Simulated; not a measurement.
A starting guess for TiPt$_{3}$:

```xyz
4
Lattice="3.8970 0.0000 0.0000 0.0000 3.8970 0.0000 0.0000 0.0000 3.8970" Properties=species:S:1:pos:R:3 pbc="T T T"
Ti     0.0000     0.0000     0.0000
Pt     0.0000     1.9485     1.9485
Pt     1.9485     0.0000     1.9485
Pt     1.9485     1.9485     0.0000
```

### Question
What pressure does DFT-PBE with PAW potentials find here?

### Answer
10.1 GPa.

### Question
Cell and atoms are relaxed under the start's symmetry. What changes?

### Answer
The volume grows by 4.0 % and the energy changes by -18 meV/atom; space group Pm-3m. Structure at the end of this first relaxation, on a coarse k-mesh:
```xyz
4
Lattice="3.9482 0.0000 0.0000 0.0000 3.9482 0.0000 0.0000 0.0000 3.9482" Properties=species:S:1:pos:R:3 pbc="T T T"
Ti     0.0000     0.0000     0.0000
Pt     0.0000     1.9741     1.9741
Pt     1.9741     0.0000     1.9741
Pt     1.9741     1.9741     0.0000
```

Symmetry was held in the PBE relaxation. The run is not spin-polarised. Spin–orbit coupling is left out wherever it is not named.

Potentials: the later of the program's two PAW sets.
